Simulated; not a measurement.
Question: Write an input for a single-point calculation of CmRe3 with LDA (scalar-relativistic), a cutoff of 420 eV (density cutoff 4 times that), a Γ-centred 6×6×6 mesh and Gaussian smearing of 0.05 eV, with collinear spin, starting moments 7.00, 0.00, 0.00, 0.00 μB on the atoms in order. Forces, stress and eigenvalues are wanted, and also Löwdin populations. The structure:
```
Cm Re
1.0
    -2.0988988924    2.0988988924    4.6751792309
     2.0988988924   -2.0988988924    4.6751792309
     2.0988988924    2.0988988924   -4.6751792309
Cm Re
1 3
Direct
  0.0000000000 0.0000000000 0.0000000000
  0.5000000000 0.5000000000 0.0000000000
  0.7500000000 0.2500000000 0.5000000000
  0.2500000000 0.7500000000 0.5000000000
```

Answer: 
```yaml
crystal:
  lattice:
    - [-2.0988988924, 2.0988988924, 4.6751792309]
    - [2.0988988924, -2.0988988924, 4.6751792309]
    - [2.0988988924, 2.0988988924, -4.6751792309]
  atoms:
    - { symbol: Cm, position: [0.0, 0.0, 0.0], spin: 7.0 }
    - { symbol: Re, position: [0.5, 0.5, 0.0] }
    - { symbol: Re, position: [0.75, 0.25, 0.5] }
    - { symbol: Re, position: [0.25, 0.75, 0.5] }
basis:
  ecutwfc: 420
  ecutrho_ratio: 4
kpoints:
  mp_grid: { grid: [6, 6, 6] }
hamiltonian:
  xc: lda
scf:
  occupations: { method: gaussian, width: 0.05 }
output:
  forces: true
  stress: true
  eigenvalues: true
  populations: true
magnetization:
  spin_polarized: true
```

Run as written, it has 63 valence electrons, 1587 plane waves at Γ, 16 symmetry operations and 30 irreducible k-points; it took 24 SCF iterations in all. It took roughly 60 core-seconds on a shared host.

The cell came from substitution into a structure type; no database entry of this phase was matched, which doesn't show that none exists.
